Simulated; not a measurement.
**How far is this AlV₂C from the hull?**

The calculation used DFT PBE, scalar-relativistic, plane waves, PAW. Settings: cutoff 420 eV, Γ-centred meshes spaced at most about 0.3 Å⁻¹, and about 0.25 Å⁻¹ or finer for metals (2π included), Gaussian smearing. No spin polarisation.

Energies over the elements count from the elements' standard structures at the same level, with no fitted energy shifts.

Temperature and zero-point effects are left out. The reference form of C is held partly by dispersion forces, which this level lacks.

The competitors are the elements and 10 reference phases of this chemical system (from databases or known types, among them Al3V, Al3V12C8, Al4C3, AlV, AlV2, AlV2C, AlV3), relaxed at the same level; some compounds that the Crystallography Open Database lists aren't among them, so the margin is a lower bound.

The candidate was reached from: random cell.

```cif
data_structure
_symmetry_space_group_name_H-M 'P 1'
_symmetry_Int_Tables_number 1
_cell_length_a 2.6595
_cell_length_b 2.6595
_cell_length_c 7.3585
_cell_angle_alpha 90.000
_cell_angle_beta 90.000
_cell_angle_gamma 90.000
_cell_volume 52.05
loop_
_atom_site_label
_atom_site_type_symbol
_atom_site_fract_x
_atom_site_fract_y
_atom_site_fract_z
_atom_site_occupancy
Al1 Al 0.00000 0.00000 0.50000 1
V1 V 0.00000 0.00000 0.84612 1
V2 V 0.00000 0.00000 0.15388 1
C1 C 0.50000 0.50000 0.00000 1
```

Q: Is it stable, and against what?

A: Not the lowest form: another structure of the same formula lies lower. Its formation energy is 0.310 eV/atom. The lowest competing phase at this composition is this:

```
phase         space group             source  share of atoms  ΔE_f (eV/atom)
AlV2C  P6_3/mmc (No. 194)  Materials Project          1.0000          -0.526
```

The candidate lies 0.84 eV/atom above this phase. Its margin to the true hull is at least that. The candidate matches no cell in the subsets of the Crystallography Open Database and the Materials Project at hand. The margin is far too high for a likely synthesis.
